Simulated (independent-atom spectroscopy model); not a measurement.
Simulated ion backscattering from a thin film (Rutherford cross sections with L'Ecuyer screening, mean atomic weights, no energy loss or resonances); ideal resolution, and atoms about as light as the ion give no peak. Conditions: 2 MeV ⁴He ions, scattering angle 170°.

Question: Which composition gives this spectrum?

```tsv
energy (keV)	relative intensity
725	6.6
1330	13.7
1755	100.0
```

In this model the signal per atom, relative to the largest, is 0.0219 for the peak at 725, 0.137 for the peak at 1330, 1.00 for the peak at 1755.

A. KSbO₂
B. K₃SbO₃
C. KSbO₃
D. K₂Sb₂O₃

Answer: C. Assignments: 725 O, 1330 K, 1755 Sb. Intensity over signal per atom gives O 6.6/0.0219 ≈ 300, K 13.7/0.137 ≈ 100, Sb 100.0/1.00 ≈ 100, in the ratio 3 : 1 : 1.
